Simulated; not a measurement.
## InSe: structures and their energies

7 relaxations of InSe ended in 6 distinct structures. These are r2SCAN+rVV10 (plane waves to 500 eV, PAW, scalar-relativistic) values and carry that method's errors.

| # | space group | Pearson | type | E − E(lowest) (eV/atom) | V (Å³/atom) | gap (eV, no SOC) | runs ending here |
|---|---|---|---|---|---|---|---|
| 1 | R3m | hR4 | – | 0.000 | 29.44 | 0.80 | 1 |
| 2 | P-6m2 | hP8 | – | 0.000 | 29.44 | 0.80 | 1 |
| 3 | P6₃/mmc | hP8 | – | 0.000 | 29.33 | 0.74 | 1 |
| 4 | P6₃/mmc | hP8 | – | 0.000 | 29.57 | 0.85 | 2 |
| 5 | P6₃/mmc | hP8 | – | 0.023 | 31.95 | 1.25 | 1 |
| 6 | P-6m2 | hP4 | – | 0.023 | 31.96 | 1.26 | 1 |

R3m, hR4 is the lowest among the structures calculated here, level within the accuracy with P-6m2, hP8; P6₃/mmc, hP8; P6₃/mmc, hP8.

```cif
data_In6Se6
_chemical_formula_sum 'Se6 In6'
_space_group_name_H-M_alt 'R3m :H'
_space_group_IT_number 160
_space_group_name_Hall 'R 3 -2"'
_cell_length_a 4.01942
_cell_length_b 4.01942
_cell_length_c 25.25367
_cell_angle_alpha 90.000
_cell_angle_beta 90.000
_cell_angle_gamma 120.000
loop_
_atom_site_label
_atom_site_type_symbol
_atom_site_symmetry_multiplicity
_atom_site_Wyckoff_symbol
_atom_site_fract_x
_atom_site_fract_y
_atom_site_fract_z
_atom_site_occupancy
Se1 Se 3 a 0.00000 0.00000 0.66614 1
In1 In 3 a 0.00000 0.00000 0.38296 1
In2 In 3 a 0.00000 0.00000 0.49327 1
Se2 Se 3 a 0.00000 0.00000 0.87679 1
```
(The calculation used a cell of 4 atoms; values per cell refer to that cell.)

Each run could gain symmetry but not lose that of its start, so entries can be saddle points. The structures differ in how the same four-atom-thick InSe layers are stacked. 1, 2 and 4 have the stackings of the known γ, ε and β polytypes; 3, 5 and 6 are hypothetical restackings, and in 5 and 6 Se sits directly over Se of the next layer. Energies are at zero temperature and pressure, without zero-point motion. The runs use different k-meshes, so differences are rounded accordingly. No spin polarisation in the result.
